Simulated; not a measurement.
HfSO (P2_13), relaxed with PBEsol (plane waves, PAW): a = 5.646 Å, b = 5.646 Å, c = 5.646 Å, α = 90.00°, β = 90.00°, γ = 90.00°.

```
Property                         Result
-------------------------------  ------
gap (eV)                           2.75
ΔH_f (eV/atom)                    -2.57
B₀ by P(V) fit (GPa)                150
electron conductivity mass (mₑ)    0.86
```

Q: The same phase is relaxed and computed with r²SCAN in the same code. What are the cell and these values now?

A: a = b = c = 5.681 Å, α = β = γ = 90.00°.

- gap (eV) = 3.29
- ΔH_f (eV/atom) = -2.79
- B₀ by P(V) fit (GPa) = 151
- electron conductivity mass (mₑ) = 0.94

Standing as an ambient phase not checked: HfSO, P2_13 (Hf on 4a, S on 4a, O on 4a). All cells were relaxed under the symmetry of their starts (and spin orders); stability against distortions was not tested throughout. Named crystals with no word on spin ran without spin polarisation. Spin–orbit coupling is left out wherever it is not named.

Potentials: the earlier of the program's two PAW sets. The files were generated under PBE; for other functionals the program regenerates the frozen cores, and for LDA and PBEsol the local potential too.

The program is a plane-wave DFT code.

Formation energies count from the lowest solids of the elements computed at the same level, not from gases.
